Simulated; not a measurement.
Simulated powder pattern, Cu Kα, λ = 1.54184 Å (kinematic, ideal powder, no thermal factors, no anomalous dispersion; the 30 strongest lines at most, above 1 %, up to 2θ = 90°):

```csv
2θ (°),I/Imax (%)
31.12,3.1
34.84,100
37.22,76
47.40,12
51.90,34
62.48,22
64.04,34
64.88,6.8
71.44,2.5
73.57,13
75.81,23
82.01,2.3
85.46,15
```

The pattern belongs to a structure relaxed with the unnamed program at the LDA level (PAW).

Question: Which of these materials gives this?
A. GaN, rock salt
B. Ge2BN, R3m (B on 3a, N on 3a, Ge on 3a, Ge on 3a)
C. TaN, P-62m (Ta on 1a, Ta on 2d, N on 3f)
D. TaS2, P6_3/mmc (Ta on 2a, S on 4f, Ta on 2b, S on 4f)

Answer: C, TaN, P-62m (Ta on 1a, Ta on 2d, N on 3f)

Question: Give the lattice parameters.

Answer: a = 5.150 Å, c = 2.874 Å.

The LDA relaxation kept the symmetry of its start. The run is not spin-polarised. Spin–orbit coupling is left out wherever it is not named.

Potentials: the earlier of the program's two PAW sets. The files were generated under PBE; for other functionals the program regenerates the frozen cores, and for LDA and PBEsol the local potential too.
